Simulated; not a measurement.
HfRh (CsCl type, Pm-3m) is relaxed with r²SCAN in a plane-wave PAW code. What lattice parameters of the conventional cell result?

a = 3.254 Å.

The first step of the workflow began from a Materials Project structure, measured or hypothetical; the Crystallography Open Database files this formula in space group No. 221, but the cells were not matched. Whether it is the stable phase at ambient conditions was not checked. Symmetry was held in the r²SCAN relaxation; its stability against distortions is not shown here. No spin polarisation was allowed. Scalar-relativistic: spin–orbit coupling is off unless named, which matters more the heavier the elements.

Potentials: the later of the program's two PAW sets.
